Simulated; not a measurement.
A relaxation computed with an electronic-structure code, from input to last step.

```yaml
crystal:
  lattice:
    - [-3.1317191097, 3.1317191097, 4.6044150944]
    - [3.1317191097, -3.1317191097, 4.6044150944]
    - [3.1317191097, 3.1317191097, -4.6044150944]
  atoms:
    - { symbol: B, position: [0.75, 0.25, 0.5] }
    - { symbol: Bi, position: [0.0, 0.0, 0.0] }
    - { symbol: Te, position: [0.4744619484, 0.4026001874, 0.6082179762] }
    - { symbol: Te, position: [0.5973998126, 0.2056177888, 0.071861761] }
    - { symbol: Te, position: [0.7943822112, 0.8662439722, 0.3917820238] }
    - { symbol: Te, position: [0.1337560278, 0.5255380516, 0.928138239] }
basis:
  ecutwfc: 420
kpoints:
  mp_grid: { grid: [8, 8, 8] }
hamiltonian:
  xc: lda
scf:
  occupations: { method: gaussian, width: 0.1 }
output:
  forces: true
  stress: true
  eigenvalues: true
relax:
  adjacent_minimum: "off"
  f_tol: 0.01
  max_steps: 60
  cell: { stress_tol: 0.1 }
```

```bash
dft run input.yaml --threads 1 --pin off --max-ram 2560MiB --backend cpu --events-out ev --progress --plain --runs-dir out
```

Method: DFT LDA, scalar-relativistic, plane waves, PAW.

Of 4 frames 3 are shown, positions in Å and forces in eV/Å; the SCF threshold varies from step to step. Steps run on the plane waves of an earlier cell, with a Pulay correction in the pressure. The basis is chosen afresh for the last frame, the zero of the energies, and at times for earlier ones too; energy and pressure can step there, also at an unchanged geometry. Where two frames share a geometry here, they differ by under 2 meV/atom and 0.3 GPa. The mark taken_back stands on steps that the optimiser undid.

```xyz
6
Lattice="-3.1317 3.1317 4.6044 3.1317 -3.1317 4.6044 3.1317 3.1317 -4.6044" Properties=species:S:1:pos:R:3:forces:R:3 pbc="T T T" step=1 free_energy_over_end_meV_per_atom=0.22 pressure_GPa=-0.12
B     0.0000    3.1317    2.3022    0.0000    0.0000    0.0000
Bi    0.0000    0.0000    0.0000    0.0000    0.0000    0.0000
Te    1.6797    2.1298    1.2379    0.0305   -0.0194   -0.0316
Te   -1.0019    1.4520    3.3665   -0.0194   -0.0305    0.0316
Te    1.4520    1.0019    5.8423   -0.0305    0.0194   -0.0316
Te    4.1336    1.6797   -1.2379    0.0194    0.0305    0.0316
6
Lattice="-3.1145 3.1145 4.5744 3.1145 -3.1145 4.5744 3.1145 3.1145 -4.5744" Properties=species:S:1:pos:R:3:forces:R:3 pbc="T T T" step=2 free_energy_over_end_meV_per_atom=0.39 pressure_GPa=0.34 taken_back
B     0.0000    3.1145    2.2872    0.0000    0.0000    0.0000
Bi    0.0000    0.0000    0.0000    0.0000    0.0000    0.0000
Te    1.6885    2.1234    1.2159   -0.0044   -0.0040    0.0584
Te   -0.9911    1.4261    3.3585   -0.0040    0.0044   -0.0584
Te    1.4261    0.9911    5.7903    0.0044    0.0040    0.0584
Te    4.1057    1.6885   -1.2159    0.0040   -0.0044   -0.0584
6
Lattice="-3.1255 3.1255 4.5924 3.1255 -3.1255 4.5924 3.1255 3.1255 -4.5924" Properties=species:S:1:pos:R:3:forces:R:3 pbc="T T T" step=4 free_energy_over_end_meV_per_atom=0.00 pressure_GPa=0.01
B     0.0000    3.1255    2.2962    0.0000    0.0000    0.0000
Bi    0.0000    0.0000    0.0000    0.0000    0.0000    0.0000
Te    1.6843    2.1260    1.2304    0.0086   -0.0048    0.0011
Te   -0.9995    1.4411    3.3620   -0.0048   -0.0086   -0.0011
Te    1.4411    0.9995    5.8228   -0.0086    0.0048    0.0011
Te    4.1249    1.6843   -1.2304    0.0048    0.0086   -0.0011
```

The run took 4.3 min on 1 thread of Arm Neoverse V2, on a shared host, peak memory 0.74 GiB.

Spin–orbit coupling is left out, which can shift energies with elements as heavy as these.